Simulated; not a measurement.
# MoSi2-type AcSi2

The computed numbers are results of PBEsol, scalar-relativistic (no spin polarisation) in a plane-wave PAW code at 600 eV, Γ-centred 10×10×10 mesh, 0.05 eV Gaussian smearing. The datasets are the program's generated set soft_2.

```
Ac Si
1.0
    -2.21564    2.21564    4.19148
     2.21564   -2.21564    4.19148
     2.21564    2.21564   -4.19148
Ac Si
1 2
Direct
  0.00000 0.00000 0.00000
  0.36726 0.36726 0.00000
  0.63274 0.63274 0.00000
```

This is a trial structure made by placing the elements on a prototype's sites, so it needn't be the stable form.

Cell and atoms are those of this level's equilibrium.

The cell has space group I4/mmm (read at 0.01 Å). In it the stress is 0.00, 0.00, 0.00, 0.00, 0.00, 0.00 GPa and the largest force component 0.001 eV/Å. Each change below starts from this cell, without further relaxation. Stress is in GPa, positive in compression, in the order xx, yy, zz, yz, xz, xy; energies are counted from the cell above and are free energies with the smearing's entropy, which match forces and stress in a metal.

Problem. What happens when atom 3 (Si) is moved by 0.08 Å along x?

Solution. The energy changes by 9.2 meV per cell, and the force on it along the shift is -0.230 eV/Å (−F/u = 2.88 eV/Å²). Stress: -0.01, 0.09, -0.03, 0.00, -0.49, 0.00.
| atom | Fx (eV/Å) | Fy | Fz |
| --- | --- | --- | --- |
| Ac1 | 0.178 | 0.000 | -0.009 |
| Si2 | 0.052 | 0.000 | 0.013 |
| Si3 | -0.230 | 0.000 | -0.004 |
In a harmonic crystal the energy would rise by −½F·u = ½ × 2.88 × 0.08² eV = 9.2 meV, which matches.

Problem. What stress follows from an engineering strain of 3 % in xx, atoms carried along?

Solution. -2.21, -1.39, -0.24, 0.00, 0.00, 0.00 GPa; the energy changes by 17.0 meV per cell.
| atom | Fx (eV/Å) | Fy | Fz |
| --- | --- | --- | --- |
| Ac1 | 0.000 | 0.000 | 0.000 |
| Si2 | 0.000 | 0.000 | 0.076 |
| Si3 | 0.000 | 0.000 | -0.076 |
The change of the stress over the strain gives a clamped-atom stiffness of about 74 GPa for this component, a secant value that lies under the elastic constant in tension and over it in compression, by several per cent for each per cent of strain.
In a harmonic crystal the energy would rise by V(½Cε² − σ₀ε), with σ₀ the stress of the unstrained cell, = 17.0 meV, which matches.

 Scalar-relativistic only: spin–orbit splittings of the heavy atoms' levels are missing. The cell is a metal with an odd number of electrons, and spin polarisation wasn't tried.

Time and hardware: 3 timed runs behind this (PBEsol single point; inputs of 3 atoms) took 5.8 to 48 s of wall time each, on 4 threads (processor not recorded). The program was a development build.
